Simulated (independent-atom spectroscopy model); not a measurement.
X-ray reflectivity of Sn / MgO

Calculated: specular X-ray reflectivity by Parratt recursion with Névot-Croce roughness and Henke factors; no beam divergence or background; θ is the grazing angle of incidence, not 2θ. Photon energy 6930.3 eV; layers from the top.

| layer | density (g/cm³) | thickness (nm) | roughness of its top (nm) |
| --- | --- | --- | --- |
| Sn | 6.51 | 4.42 | 0.47 |
| MgO | 3.58 | substrate | 0.44 |

(θ (°), log₁₀ R): (0.100, -0.03), (0.150, -0.05), (0.200, -0.07), (0.250, -0.10), (0.300, -0.16), (0.350, -0.63), (0.400, -0.89), (0.450, -1.07), (0.500, -1.24), (0.550, -1.39), (0.600, -1.54), (0.650, -1.68), (0.700, -1.83), (0.750, -1.98), (0.800, -2.13), (0.850, -2.30), (0.900, -2.47), (0.950, -2.64), (1.000, -2.83), (1.050, -3.03), (1.100, -3.24), (1.150, -3.44), (1.200, -3.63), (1.250, -3.77), (1.300, -3.85), (1.350, -3.87), (1.400, -3.86), (1.450, -3.84), (1.500, -3.82), (1.550, -3.82), (1.600, -3.82), (1.650, -3.85), (1.700, -3.88), (1.750, -3.93), (1.800, -3.99), (1.850, -4.07), (1.900, -4.15), (1.950, -4.25), (2.000, -4.37), (2.050, -4.49)

The reflectivity stays below one half from 0.35° on. Away from its ends the grid shows 1 minimum deeper than 0.02 in log₁₀ R, and log₁₀ R is -4.5 at 2.05°.
